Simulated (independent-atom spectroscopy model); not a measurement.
X-ray reflectivity of Sc / InP / GaN

Simulated: specular X-ray reflectivity by Parratt recursion with Névot-Croce roughness and Henke factors; no beam divergence or background; θ is the grazing angle of incidence, not 2θ. Photon energy 10000 eV; layers from the top.

| layer | density (g/cm³) | thickness (nm) | roughness of its top (nm) |
| --- | --- | --- | --- |
| Sc | 2.79 | 2.45 | 0.37 |
| InP | 4.41 | 9.07 | 0.51 |
| GaN | 6.15 | substrate | 0.44 |

(θ (°), log₁₀ R): (0.100, -0.02), (0.150, -0.04), (0.200, -0.07), (0.250, -0.21), (0.300, -1.82), (0.350, -1.63), (0.400, -1.90), (0.450, -2.41), (0.500, -3.30), (0.550, -3.79), (0.600, -3.30), (0.650, -3.28), (0.700, -3.56), (0.750, -4.28), (0.800, -5.29), (0.850, -4.17), (0.900, -3.92), (0.950, -3.97), (1.000, -4.26), (1.050, -4.76), (1.100, -4.77), (1.150, -4.42), (1.200, -4.27), (1.250, -4.32), (1.300, -4.52), (1.350, -4.87), (1.400, -5.10), (1.450, -4.96), (1.500, -4.82), (1.550, -4.84), (1.600, -5.00), (1.650, -5.33), (1.700, -5.72), (1.750, -5.73), (1.800, -5.55), (1.850, -5.52), (1.900, -5.67), (1.950, -6.02), (2.000, -6.52), (2.050, -6.52), (2.100, -6.24), (2.150, -6.17), (2.200, -6.30), (2.250, -6.62), (2.300, -7.01), (2.350, -6.88), (2.400, -6.64), (2.450, -6.58), (2.500, -6.68), (2.550, -6.92), (2.600, -7.20), (2.650, -7.20), (2.700, -7.06), (2.750, -7.01), (2.800, -7.09), (2.850, -7.30), (2.900, -7.57), (2.950, -7.68), (3.000, -7.61), (3.050, -7.57)

The reflectivity stays below one half from 0.3° on. Away from its ends the grid shows 10 minima deeper than 0.02 in log₁₀ R, and log₁₀ R is -7.6 at 3.05°.
